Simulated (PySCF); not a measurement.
A molecule has these computed properties:

```
Property                                                                                           Result
----------------------------------------------------------------------------------------------  ---------
orbital gap (ωB97X/def2-TZVPD, PySCF; gas phase, geometry B3LYP-D3(BJ)/def2-SVP)                  9.64 eV
highest occupied level (CAM-B3LYP/def2-TZVPD, PySCF; gas phase, geometry PBE0-D3(BJ)/def2-SVP)  -17.16 eV
orbital gap (PBE/def2-TZVPD, PySCF; gas phase, geometry PBE0-D3(BJ)/def2-SVP)                     2.70 eV
highest occupied level (ωB97X/def2-TZVPD, PySCF; gas phase, geometry B3LYP-D3(BJ)/def2-SVP)     -18.06 eV
orbital gap (CAM-B3LYP/def2-TZVPD, PySCF; gas phase, geometry PBE0-D3(BJ)/def2-SVP)               7.45 eV
highest occupied level (PBE/def2-TZVPD, PySCF; gas phase, geometry PBE0-D3(BJ)/def2-SVP)        -14.07 eV
```

Identify it.
A) H6MoO (SMILES [OH][MoH5])
B) H4OSi (SMILES O[SiH3])
C) MoO3 (SMILES [O]=[Mo](=[O])=[O])
D) HMoO3+ (SMILES [O]=[Mo+](=[O])[OH])

D, HMoO3+ (SMILES [O]=[Mo+](=[O])[OH]). The others differ: H4OSi (SMILES O[SiH3]) has highest occupied level -10.23 eV (CAM-B3LYP/def2-TZVPD, PySCF; gas phase, geometry B3LYP-D3(BJ)/def2-TZVP) and orbital gap 10.61 eV (CAM-B3LYP/def2-TZVPD, PySCF; gas phase, geometry B3LYP-D3(BJ)/def2-TZVP); H6MoO (SMILES [OH][MoH5]) has highest occupied level -6.67 eV (PBE/def2-TZVPD, PySCF; gas phase, geometry B3LYP-D3(BJ)/def2-TZVP) and highest occupied level -10.42 eV (ωB97X/def2-TZVPD, PySCF; gas phase, geometry B3LYP-D3(BJ)/def2-TZVP); MoO3 (SMILES [O]=[Mo](=[O])=[O]) has highest occupied level -7.48 eV (PBE/def2-TZVPD, PySCF; gas phase, geometry B3LYP-D3(BJ)/def2-TZVP) and orbital gap 1.98 eV (PBE/def2-TZVPD, PySCF; gas phase, geometry B3LYP-D3(BJ)/def2-TZVP).
